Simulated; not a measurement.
YN (rock salt, Fm-3m) at seven volumes, PBE (plane waves, PAW), scaled uniformly. One row is withheld.

```json
[
 {"V (Å³/atom)": "13.432", "P (GPa)": "18.33"},
 {"V (Å³/atom)": "13.875", "P (GPa)": "?"},
 {"V (Å³/atom)": "14.318", "P (GPa)": "5.17"},
 {"V (Å³/atom)": "14.761", "P (GPa)": "-0.01"},
 {"V (Å³/atom)": "15.204", "P (GPa)": "-4.43"},
 {"V (Å³/atom)": "15.646", "P (GPa)": "-8.21"},
 {"V (Å³/atom)": "16.089", "P (GPa)": "-11.45"}
]
```

Problem. Fit the shown pressures and predict the withheld one.

Solution. P = (3/2)B₀(x^(7/2) − x^(5/2))[1 + (3/4)(B′ − 4)(x − 1)] with x = (V₀/V)^(2/3). Least squares on the six rows gives V₀ = 14.760 Å³/atom, B₀ = 159 GPa, B′ = 4.22. At V = 13.875, x = 1.0421 and P = 11.20 GPa. The run itself gave 11.23 GPa.

The PBE relaxation kept the symmetry of its start. The run is not spin-polarised.

Potentials: the later of the program's two PAW sets.
